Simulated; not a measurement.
Task: Write an input for a single-point calculation of RaNi2 with PBEsol (scalar-relativistic), a cutoff of 600 eV (density cutoff 5 times that), a Γ-centred 6×6×6 mesh and Gaussian smearing of 0.05 eV, with collinear spin, starting moments 0.00, 0.80, 0.80 μB on the atoms in order. Forces, stress and eigenvalues are wanted, and also Löwdin populations. The structure:
```
Ra Ni
1.0
    -2.0695446837    2.0695446837    5.0652983934
     2.0695446837   -2.0695446837    5.0652983934
     2.0695446837    2.0695446837   -5.0652983934
Ra Ni
1 2
Direct
  0.0000000000 0.0000000000 0.0000000000
  0.3353000000 0.3353000000 0.0000000000
  0.6647000000 0.6647000000 0.0000000000
```

Result: 
```yaml
crystal:
  lattice:
    - [-2.0695446837, 2.0695446837, 5.0652983934]
    - [2.0695446837, -2.0695446837, 5.0652983934]
    - [2.0695446837, 2.0695446837, -5.0652983934]
  atoms:
    - { symbol: Ra, position: [0.0, 0.0, 0.0] }
    - { symbol: Ni, position: [0.3353, 0.3353, 0.0], spin: 0.8 }
    - { symbol: Ni, position: [0.6647, 0.6647, 0.0], spin: 0.8 }
basis:
  ecutwfc: 600
  ecutrho_ratio: 5
kpoints:
  mp_grid: { grid: [6, 6, 6] }
hamiltonian:
  xc: pbesol
scf:
  occupations: { method: gaussian, width: 0.05 }
output:
  forces: true
  stress: true
  eigenvalues: true
  populations: true
magnetization:
  spin_polarized: true
```

Run as written, it has 56 valence electrons, 2873 plane waves at Γ, 16 symmetry operations and 30 irreducible k-points; it took 18 SCF iterations in all. 

This is a trial structure made by placing the elements on a prototype's sites, so it needn't be the stable form.

Run time: the PBEsol single point behind this (3 atoms in its input) took 30 s of wall time on 4 threads (processor not recorded). The program was a development build.
